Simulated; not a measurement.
NbP (CsCl type), relaxed and computed with several functionals (plane waves, PAW).

```csv
functional,a (Å),ΔH_f (eV/atom),B₀ by P(V) fit (GPa)
PBEsol,3.079,-0.77,207
r²SCAN,3.107,-0.68,195
PBE,3.109,-0.68,191
LDA,3.062,-0.77,215
```

Constructed cells (a structure type filled with these elements, in neither database checked): NbP, CsCl type. All cells were relaxed under the symmetry of their starts (and spin orders); stability against distortions was not tested throughout. Rows with no word on spin ran without spin polarisation. Scalar-relativistic: spin–orbit coupling is off unless named, which matters more the heavier the elements.

Potentials: the later of the program's two PAW sets.

The program is a plane-wave DFT code.

Formation energies count from the lowest solids of the elements computed at the same level, not from gases.
